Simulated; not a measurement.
CsCl (CsCl type), relaxed with r²SCAN (plane waves, PAW): a = 4.140 Å, b = 4.140 Å, c = 4.140 Å, α = 90.00°, β = 90.00°, γ = 90.00°.

| Quantity | Result |
|---|---|
| gap (eV) | 5.91 |
| ΔH_f (eV/atom) | -2.19 |
| B₀ by P(V) fit (GPa) | 18.3 |

**Question.** The same phase is relaxed and computed with LDA in the same code. What are the cell and these values now?

**Answer.** a = 3.9694 Å, b = 3.9694 Å, c = 3.9694 Å, α = 90.00°, β = 90.00°, γ = 90.00°.

* **gap (eV)**: 4.99
* **ΔH_f (eV/atom)**: -2.03
* **B₀ by P(V) fit (GPa)**: 24.8

All cells were relaxed under the symmetry of their starts (and spin orders); stability against distortions was not tested throughout. Spin–orbit coupling is left out wherever it is not named.

Potentials: the earlier of the program's two PAW sets. The files were generated under PBE; for other functionals the program regenerates the frozen cores, and for LDA and PBEsol the local potential too.

The program is a plane-wave DFT code.

Formation energies count from the lowest solids of the elements computed at the same level, not from gases.
